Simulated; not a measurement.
ZnInGaO$_{4}$:
```yaml
crystal:
  lattice:
    - [1.65745, 0.95693, 8.58292]
    - [-1.65745, 0.95693, 8.58292]
    - [0.00000, -1.91385, 8.58292]
  atoms:
    - { symbol: Zn, position: [0.21869, 0.21869, 0.21869] }
    - { symbol: In, position: [0.00294, 0.00294, 0.00294] }
    - { symbol: Ga, position: [0.78714, 0.78714, 0.78714] }
    - { symbol: O, position: [0.29509, 0.29509, 0.29509] }
    - { symbol: O, position: [0.71124, 0.71124, 0.71124] }
    - { symbol: O, position: [0.12117, 0.12117, 0.12117] }
    - { symbol: O, position: [0.86373, 0.86373, 0.86373] }
```

Relaxed with PBEsol. Special points in fractions of this cell's reciprocal vectors: Γ (0.000, 0.000, 0.000); T (0.500, 0.500, 0.500); H2 (0.825, 0.175, 0.500); H0 (0.500, -0.175, 0.175); L (0.500, 0.000, 0.000); S0 (0.337, -0.337, 0.000); S2 (0.663, 0.000, 0.337); F (0.500, 0.000, 0.500).

List the band energies nearest the valence-band maximum at these points for PBEsol with spin–orbit coupling in a plane-wave PAW code.

In eV from the valence-band maximum; about four levels below and three above (degenerate sets whole), none deeper than 8.9 eV; points with the same levels are listed once.

```csv
k,below,above
Γ,-0.04 -0.04 0.00 0.00,1.15 1.15 4.34 4.34
T,-0.05 -0.05 0.00 0.00,2.56 2.56 2.88 2.88
H2,-0.75 -0.74 -0.42 -0.41,6.42 6.43 7.53
L,-0.56 -0.56 -0.32 -0.32,5.17 5.17 5.92 5.92
S0,-0.75 -0.74 -0.42 -0.41,6.43 6.43 7.54
F,-0.86 -0.86 -0.49 -0.49,5.29 5.29 5.77 5.77
```

Space group R3m: an ordered model with Zn and Ga in separate layers, whereas in the real crystal they share one site in a disordered way. The PBEsol relaxation kept the symmetry of its start.

Potentials: the later of the program's two PAW sets.
